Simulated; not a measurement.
LiF (zinc blende, space group No. 216) under volume change, PBEsol in a plane-wave PAW code, scaled uniformly.

| V (Å³/atom) | E − E(relaxed) (meV/atom) | P (GPa) | gap on the k-mesh (eV) |
|---|---|---|---|
| 9.108 | 16.1 | 6.24 | 8.20 |
| 9.408 | 6.8 | 3.82 | 8.01 |
| 9.709 | 1.6 | 1.76 | 7.84 |
| 10.009 | 0.0 | -0.01 | 7.68 |
| 10.309 | 1.5 | -1.51 | 7.53 |
| 10.609 | 5.5 | -2.81 | 7.38 |
| 10.910 | 11.9 | -3.92 | 7.25 |

Question: What does a third-order Birch–Murnaghan fit give for V₀, B₀ and B′?

Answer: V₀ = 10.01 Å³/atom, B₀ = 54.3 GPa, B′ = 4.2.

Question: How does the gap respond to pressure near equilibrium?

Answer: dE_g/d ln V ≈ -5.3 eV, so dE_g/dP = −(dE_g/d ln V)/B₀ ≈ 97 meV/GPa (for the gap sampled on this mesh).

Space group F-43m (zinc blende). The start of the workflow was typed in or built on a structure type; neither database checked (COD, Materials Project) lists it. It is not the phase usual at ambient conditions (space group No. 225). Symmetry was held in the PBEsol relaxation; whether a distortion lowers the energy is not shown.

Potentials: the earlier of the program's two PAW sets. The files were generated under PBE; for other functionals the program regenerates the frozen cores, and for LDA and PBEsol the local potential too.
